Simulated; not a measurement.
TaNO:
```xyz
12
Lattice="4.9714 0.0000 0.0000 0.0000 5.0348 0.0000 -0.8682 0.0000 5.1129" Properties=species:S:1:pos:R:3 pbc="T T T"
Ta     0.8350     2.2895     3.6614
Ta     3.2682     2.7453     1.4516
Ta     2.8341     4.8069     4.0080
Ta     1.2691     0.2279     1.1049
N      1.3592     3.7460     5.0049
N      2.7440     1.2888     0.1080
N      2.3099     1.2286     2.6645
N      1.7933     3.8063     2.4484
O      0.0079     1.6405     1.7737
O      4.0953     3.3943     3.3392
O      4.5294     4.1579     0.7827
O     -0.4262     0.8769     4.3302
```

Relaxed with r²SCAN.

Task: Give the optical modes at the zone centre with their infrared activity from DFPT, the unnamed program at the r²SCAN level (PAW).

Result: Transverse frequencies, without the LO–TO term; a row sums one degenerate level.

| ω (cm⁻¹) | degeneracy | IR ((D/Å)²/amu) | activity | symmetry |
|---|---|---|---|---|
| 130 | 1 | 0.00 | IR-inactive | Ag |
| 144 | 1 | 0.00 | IR-inactive | Ag |
| 145 | 1 | 0.00 | IR-inactive | Bg |
| 162 | 1 | 0.05 | IR | Au |
| 175 | 1 | 0.00 | IR-inactive | Bg |
| 186 | 1 | 0.00 | IR-inactive | Ag |
| 196 | 1 | 3.87 | IR | Au |
| 257 | 1 | 19.21 | IR | Bu |
| 260 | 1 | 0.00 | IR-inactive | Ag |
| 262 | 1 | 0.00 | IR-inactive | Bg |
| 270 | 1 | 36.01 | IR | Au |
| 272 | 1 | 2.10 | IR | Bu |
| 375 | 1 | 72.81 | IR | Bu |
| 377 | 1 | 0.00 | IR-inactive | Bg |
| 415 | 1 | 0.00 | IR-inactive | Ag |
| 423 | 1 | 26.66 | IR | Bu |
| 426 | 1 | 0.00 | IR-inactive | Ag |
| 431 | 1 | 151.32 | IR | Au |
| 445 | 1 | 5.62 | IR | Au |
| 487 | 1 | 101.21 | IR | Bu |
| 501 | 1 | 0.00 | IR-inactive | Bg |
| 502 | 1 | 0.00 | IR-inactive | Ag |
| 514 | 1 | 6.50 | IR | Au |
| 524 | 1 | 0.00 | IR-inactive | Bg |
| 549 | 1 | 67.03 | IR | Bu |
| 628 | 1 | 0.97 | IR | Au |
| 658 | 1 | 0.00 | IR-inactive | Ag |
| 692 | 1 | 0.00 | IR-inactive | Bg |
| 740 | 1 | 0.00 | IR-inactive | Bg |
| 760 | 1 | 0.00 | IR-inactive | Ag |
| 773 | 1 | 6.00 | IR | Bu |
| 828 | 1 | 3.32 | IR | Au |
| 845 | 1 | 0.00 | IR-inactive | Bg |

Task: How high does the top mode go among those that the LO–TO term moves?

Result: 805 cm⁻¹ for q along x, 842 cm⁻¹ for q along y, 780 cm⁻¹ for q along z.

Space group P2_1/c. The first step of the workflow began from a Materials Project structure, measured or hypothetical; the Crystallography Open Database files this formula in space group No. 14, but the cells were not matched. Its standing as an ambient phase is unchecked. The cell was relaxed with r²SCAN under the symmetry of its start; of distortions, only those at the zone centre were tested. The run is not spin-polarised. Scalar-relativistic: spin–orbit coupling is off unless named, which matters more the heavier the elements.

Potentials: the later of the program's two PAW sets.
